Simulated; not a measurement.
## FeBiO3, first-principles data

FeBiO3:
```
CELL_PARAMETERS angstrom
      2.78884     1.61014     4.62222
     -2.78884     1.61014     4.62222
      0.00000    -3.22028     4.62222
ATOMIC_POSITIONS crystal
  Fe 0.77822 0.77822 0.77822
  Fe 0.27822 0.27822 0.27822
  Bi 0.50008 0.50008 0.50008
  Bi 0.00008 0.00008 0.00008
  O  0.56608 0.10586 0.97282
  O  0.10586 0.97282 0.56608
  O  0.97282 0.56608 0.10586
  O  0.47282 0.60586 0.06608
  O  0.06608 0.47282 0.60586
  O  0.60586 0.06608 0.47282
```
The run is spin-polarised; directions of the spins, atom by atom: ↑ ↓ 0 0 0 0 0 0 0 0.

Space group R3c (No. 161); conventional cell a = b = 5.578 Å, c = 13.867 Å, α = β = 90.00°, γ = 120.00°.

Method: r²SCAN in a plane-wave PAW code. Geometry: relaxed at this level of theory. Other levels are named where they apply.

**Cell and energy**

| Item | Value |
|---|---|
| Volume per atom | 12.45 Å³ |
| Density | 8.34 g/cm³ |
| Formation energy from the elements (no fitted shifts) | -1.45 eV/atom |

**Electronic structure**

| Quantity | Result |
|---|---|
| Band gap | 1.93 eV (indirect) |
| Valence-band maximum | off the standard path, at k = (0.125, 0.281, 0.391) in fractions of the reciprocal vectors |
| Conduction-band minimum | at T |
| Smallest direct gap on the standard path | 1.95 eV |
| Electron effective mass | 3.5, 3.8, 3.8 mₑ (principal values) |
| Hole effective mass | 0.73, 2.9, 4.7 mₑ (principal values) |

**Magnetism**

| Item | Value |
|---|---|
| Magnetic order | antiferromagnetic |
| Net moment | 0.00 μB per atom |

**Mechanics**

| Quantity | Result |
|---|---|
| Bulk modulus (Birch–Murnaghan fit) | 100 GPa |
| Pressure derivative B′ | 8.0 |

**Charges**

| Item | Result |
|---|---|
| Bader charges | Fe +1.82, Bi +1.96, O -1.26 e |

Symmetry was held in the r²SCAN relaxation, as lowered by the spin order. The final state is antiferromagnetic, chosen from 4 collinear starts compared on coarse meshes (ties went to the first, and starts can fall back to one state), not a proven ground state. Textbook magnetic order: antiferromagnetic. Other orbital occupations within this spin state were not tried. No Hubbard U is applied. Point labels and valley counts follow the cell and symmetry of the run, lower than the named group. The references are the lowest solids computed at this level, not always the standard phases (solids in place of the gases). Spin–orbit coupling is left out wherever it is not named.

Potentials: the later of the program's two PAW sets.
